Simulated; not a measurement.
Data:

Al2O3:
```
CELL_PARAMETERS angstrom
      2.40394     1.38792     4.37421
     -2.40394     1.38792     4.37421
      0.00000    -2.77583     4.37421
ATOMIC_POSITIONS crystal
  Al 0.14789 0.14789 0.14789
  Al 0.85211 0.85211 0.85211
  Al 0.35211 0.35211 0.35211
  Al 0.64789 0.64789 0.64789
  O  0.94385 0.55615 0.25000
  O  0.05615 0.44385 0.75000
  O  0.25000 0.94385 0.55615
  O  0.75000 0.05615 0.44385
  O  0.55615 0.25000 0.94385
  O  0.44385 0.75000 0.05615
```

This is the PBE-relaxed structure.

Question: All from PBE in a plane-wave PAW code, unless another level is named. Give the formation energy from the elements (no fitted shifts).

Answer: -2.96 eV/atom.

Question: Predict the band gap.

Answer: 5.86 eV (direct).

Question: Next, the valence-band maximum?

Answer: at Γ.

Space group R-3c (corundum). The cell was relaxed with PBE under the symmetry of its start. The references are the lowest solids computed at this level, not always the standard phases (solids in place of the gases).

Potentials: the earlier of the program's two PAW sets.
